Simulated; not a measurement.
A starting guess for NbGeO3:

```xyz
5
Lattice="3.9891 0.0000 0.0000 0.0000 3.9891 0.0000 0.0000 0.0000 4.4069" Properties=species:S:1:pos:R:3 pbc="T T T"
Nb     1.9946     1.9946     2.5671
Ge     0.0000     0.0000     0.5446
O      0.0000     1.9946     2.1777
O      1.9946     0.0000     2.1777
O      1.9946     1.9946     4.3883
```

Spin-polarised; directions of the starting spins, atom by atom: ↑ 0 0 0 0.

**Question.** What pressure and largest force component does the unnamed program at the PBEsol level (PAW) find here?

**Answer.** -9.9 GPa and 0.99 eV/Å.

**Question.** Cell and atoms are relaxed under the start's symmetry. What changes?

**Answer.** The volume shrinks by 7.5 % and the energy changes by -121 meV/atom; space group P4mm. Structure at the end of this first relaxation, on a coarse k-mesh:
```xyz
5
Lattice="3.9751 0.0000 0.0000 0.0000 3.9751 0.0000 0.0000 0.0000 4.1043" Properties=species:S:1:pos:R:3 pbc="T T T"
Nb     1.9875     1.9875     2.3473
Ge     0.0000     0.0000     0.7965
O      0.0000     1.9875     1.8724
O      1.9875     0.0000     1.8724
O      1.9875     1.9875     4.1527
```

The start of the workflow was typed in or built on a structure type; neither database checked (COD, Materials Project) lists it. Whether it is the stable phase at ambient conditions was not checked. Symmetry was held in the PBEsol relaxation; whether a distortion lowers the energy is not shown. The relaxation began with a moment on Nb and ended with a small one, 0.35 μB per cell; whether this is the lowest magnetic state was not shown. The cell computed holds one magnetic atom, so no antiferromagnetic order was within reach.

Potentials: the earlier of the program's two PAW sets. The files were generated under PBE; for other functionals the program regenerates the frozen cores, and for LDA and PBEsol the local potential too.
